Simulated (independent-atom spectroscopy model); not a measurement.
## NaIrO₃: X-ray fluorescence

Material: NaIrO₃, density 7.82 g/cm³ (from a DFT-relaxed cell). Simulated primary fluorescence of a thick homogeneous sample (Sherman equation, xraylib cascade cross sections); no secondary enhancement or detector response. Only a fixed set of main lines is modelled (Kα, Kβ; from Sc Lℓ, Lη, Lα, Lβ1-4,6,15, Lγ1-3; from Gd Mα and Mβ, which are rough), and Siegbahn partners within 80 eV are merged at their weighted mean. Lines under 1 keV or 0.3 % are left out.

Input settings:

```yaml
task: "xrf"
elements: ["Na", "Ir", "O"]
counts: [1, 1, 3]
density: 7.82   # g/cm^3
photon_energy: 30.0   # keV
incidence_angle: 60   # deg
take_off_angle: 40   # deg
```

Conditions: 30 keV photons, incidence 60°, take-off 40° from the surface.

```
energy (keV)  assignment  relative intensity  depth (μm)
       1.979    Ir Mα1,2                 1.7        0.78
       2.052       Ir Mβ                0.68        0.72
       8.041       Ir Lℓ                 3.6         5.3
       9.167    Ir Lα1,2               100.0         7.1
       9.650       Ir Lη                 1.8         7.9
      10.510      Ir Lβ4                15.2         9.5
      10.525      Ir Lβ6                 1.6         9.6
      10.708      Ir Lβ1                82.5         9.9
      10.868      Ir Lβ3                19.4          10
      10.919   Ir Lβ2,15                26.7          10
      12.513      Ir Lγ1                10.4         6.5
      12.841      Ir Lγ2                 2.1         5.2
      12.924      Ir Lγ3                 2.7         5.3
```

The depth is the 1/e sampling depth of each line in this geometry.

No peak is listed for Na, O: its lines are not excited, lie outside the range or fall under the cut.
